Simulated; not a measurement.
## Varying the input for SrMg

The reference input for the program (plane-wave DFT with PAW):

```yaml
crystal:
  lattice:
    - [4.0516743361, 0.0, 0.0]
    - [-2.0258371681, 3.508852903, 0.0]
    - [0.0, 0.0, 5.58938]
  atoms:
    - { symbol: Sr, position: [0.0, 0.0, 0.0] }
    - { symbol: Mg, position: [0.66666667, 0.33333333, 0.5] }
basis:
  ecutwfc: 420
kpoints:
  mp_grid: { grid: [6, 6, 4] }
hamiltonian:
  xc: pbe
scf:
  occupations: { method: gaussian, width: 0.1 }
output:
  forces: true
  stress: true
  eigenvalues: true
```

Command:

```bash
dft run input.yaml --threads 1 --pin off --max-ram 1331MiB --backend cpu --events-out ev --progress --plain --runs-dir out
```

The run converges in 6 SCF iterations on 21 irreducible k-points: pressure -0.06 GPa, no gap.

The inputs are trials, many of them unsound on purpose. Their numbers show the effect of the settings and aren't properties of the material. Each trial's input is given as a difference from the reference's; energies are extrapolated to zero smearing where there is one, and pressure is positive in compression. Charged cells sit in a uniform background, and their pressures hang on that convention.

Trial 1:

```diff
+total_charge: -2
 basis:
+  ecutrho_ratio: 5
 scf:
-  occupations: { method: gaussian, width: 0.1 }
+  occupations: { method: cold, width: 0.13 }
+  max_iter: 60
```

The run converges in 9 SCF iterations on 21 irreducible k-points: pressure -10.37 GPa (with the neutralising background of the charged cell), no gap.

Trial 2:

```diff
 basis:
-  ecutwfc: 420
+  ecutwfc: 590
 kpoints:
-  mp_grid: { grid: [6, 6, 4] }
+  mp_grid: { grid: [3, 3, 1] }
 hamiltonian:
+  dispersion: d3bj
```

The run converges in 6 SCF iterations on 3 irreducible k-points: pressure -1.19 GPa, no gap.

Trial 3:

```diff
 basis:
-  ecutwfc: 420
+  ecutwfc: 500
 kpoints:
-  mp_grid: { grid: [6, 6, 4] }
+  mp_grid: { kspacing: 0.67 }
 hamiltonian:
-  xc: pbe
+  xc: r2scan
+  dispersion: mbd
 scf:
-  occupations: { method: gaussian, width: 0.1 }
+  occupations: { method: fermi_dirac, width: 0.013 }
+  convergence: { dr2_threshold: "1e-9 eV" }
+  max_iter: 98
+accuracy: medium
```

The program refuses the input:

```text
Error: YAML parse error: error: line 15 column 15: hamiltonian.dispersion: `mbd` is not `none`, `rvv10`, `d3bj`, `d3bjatm`, `d4` or a map `{method: …, s8: …, a1: …, a2_bohr: …}` (numbers without units, a2 in bohr) or `{method: …, functional: …}`
```

Next try, with these keys changed back:

```diff
 hamiltonian:
-  dispersion: mbd
```

The run converges in 8 SCF iterations on 6 irreducible k-points: pressure 0.36 GPa, no gap. It warns that the SCF threshold is loose for the stress.

Trial 4:

```diff
 basis:
-  ecutwfc: 420
+  ecutwfc: 0
 hamiltonian:
+  dispersion: none
 scf:
-  occupations: { method: gaussian, width: 0.1 }
+  occupations: { method: fermi_dirac, width: "0.005 Ry" }
+  mixing: { beta: 0.3 }
+  initial_density: { chi_scale: 0, normalization: atom }
+  max_iter: 30
+  convergence: { dr2_threshold: "1e-11 eV" }
 output:
+  bader: true
```

The program refuses the input:

```text
Error: invalid value for `basis.ecutwfc`: must be finite and > 0; got 0 eV
```

Trial 5:

```diff
 basis:
+  ecutrho_ratio: 10
+  xc_grid: 1
 kpoints:
-  mp_grid: { grid: [6, 6, 4] }
+  mp_grid: { grid: [6, 1, 1] }
 hamiltonian:
+  dispersion: d3bj
 scf:
-  occupations: { method: gaussian, width: 0.1 }
+  occupations: { method: gaussian, width: 0.012 }
+  mixing: { preconditioner: local_kerker, q_tf: 1.5 }
+  initial_density: { chi_scale: 0, normalization: atom }
+  max_iter: 30
+  convergence: { dr2_threshold: "1e-4 eV" }
```

The run converges in 5 SCF iterations on 4 irreducible k-points: pressure -2.26 GPa, largest force 0.067 eV/Å, gap on the sampled k-points 0.16 eV (the reference is a metal, so it comes from the sampling or the changed settings). It warns that the SCF threshold is loose for the forces; that the SCF threshold is loose for the stress; that the mesh lowers the symmetry.

Trial 6 (origin moved):

```diff
 crystal:
   atoms:
-    - { symbol: Sr, position: [0.0, 0.0, 0.0] }
-    - { symbol: Mg, position: [0.66666667, 0.33333333, 0.5] }
+    - { symbol: Sr, position: [0.709, 0.786, 0.752] }
+    - { symbol: Mg, position: [1.3756666667, 1.1193333333, 1.252] }
 basis:
-  ecutwfc: 420
+  ecutwfc: "30 Ry"
 hamiltonian:
-  xc: pbe
+  xc: lda
 scf:
-  occupations: { method: gaussian, width: 0.1 }
+  occupations: { method: gaussian, width: "0.01 Ry" }
```

The run converges in 6 SCF iterations on 21 irreducible k-points: pressure -1.56 GPa, no gap. It warns that the cutoff lies under the recommended one, 420 eV for these potentials.

Trial 7:

```diff
-basis:
-  ecutwfc: 420
+basis: {}
 scf:
-  occupations: { method: gaussian, width: 0.1 }
+  occupations: { method: tetrahedron }
+  n_extra_bands: 30
```

The run converges in 6 SCF iterations on 21 irreducible k-points: energy 0.54 meV per atom above the reference, pressure -0.05 GPa, no gap. It warns that the printed bands weren't solved further after the SCF; that forces and stress under tetrahedra may miss the energy's slope.

Trial 8:

```diff
-basis:
-  ecutwfc: 420
+basis: {}
 hamiltonian:
+  pseudopotentials: { kind: nc }
```

The run converges in 7 SCF iterations on 21 irreducible k-points: at 1143 eV, the cutoff that these potentials take when none is typed, pressure -0.06 GPa, no gap.

Trial 9:

```diff
 kpoints:
-  mp_grid: { grid: [6, 6, 4] }
+  mp_grid: { kspacing: 1.4 }
 scf:
+  max_iter: 87
+relax:
+  adjacent_minimum: "off"
+  cell: { p_target: 2000 }
+  max_steps: 6
+accuracy: best
```

The program refuses the input:

```text
Error: YAML parse error: error: line 26 column 1: unknown variant `best`, expected one of low, medium, high
```

Next try, with these keys changed back:

```diff
-accuracy: best
```

The run stops unconverged after 46 SCF iterations:

```text
Error: variable-cell relaxation did not converge after 6 steps: max|allowed force component| = 7.40e-17 eV/Å (threshold 1.0e-2), largest principal stress residual = 1.98e3 GPa on the free part of the cell (threshold 5.0e-2). Raise `relax.max_steps` over both its present limit and 6 …
```

Next try, with these keys changed back:

```diff
-relax:
-  adjacent_minimum: "off"
-  cell: { p_target: 2000 }
-  max_steps: 6
```

The run converges in 7 SCF iterations on 2 irreducible k-points: energy 171 meV per atom below the reference, pressure -0.43 GPa, gap on the sampled k-points 0.84 eV (the reference is a metal, so it comes from the sampling or the changed settings).

Trial 10 (volume scaled):

```diff
 crystal:
   lattice:
-    - [4.0516743361, 0.0, 0.0]
-    - [-2.0258371681, 3.508852903, 0.0]
-    - [0.0, 0.0, 5.58938]
+    - [4.16975012, 0.0, 0.0]
+    - [-2.08487506, 3.6111095314, 0.0]
+    - [0.0, 0.0, 5.7522683198]
 kpoints:
-  mp_grid: { grid: [6, 6, 4] }
+  mp_grid: { kspacing: 1.5 }
 scf:
-  occupations: { method: gaussian, width: 0.1 }
+  occupations: { method: cold, width: "0.01 Ry" }
+  convergence: { dr2_threshold: "1e-2 eV" }
 output:
+  dos: { method: smearing }
```

The run converges in 5 SCF iterations on 2 irreducible k-points: energy 146 meV per atom below the reference, pressure -1.69 GPa, gap on the sampled k-points 0.83 eV (the reference is a metal, so it comes from the sampling or the changed settings). It warns that the SCF threshold is loose for the forces; that the SCF threshold is loose for the stress.

Cost: 11 of the runs behind this (inputs of 2 atoms; 1 unconverged or failed) lasted 1.4 to 12 s of wall time each (median 4.1 s), on one thread (processor not recorded). Among them: PBE+D3(BJ) single point (2 runs), 1.9 to 2.3 s each; LDA single point, 4.1 s; PBE single point (6 runs), 1.4 to 12 s each; r2SCAN single point, 7.2 s. This isn't a like-for-like benchmark. The program was a development build.
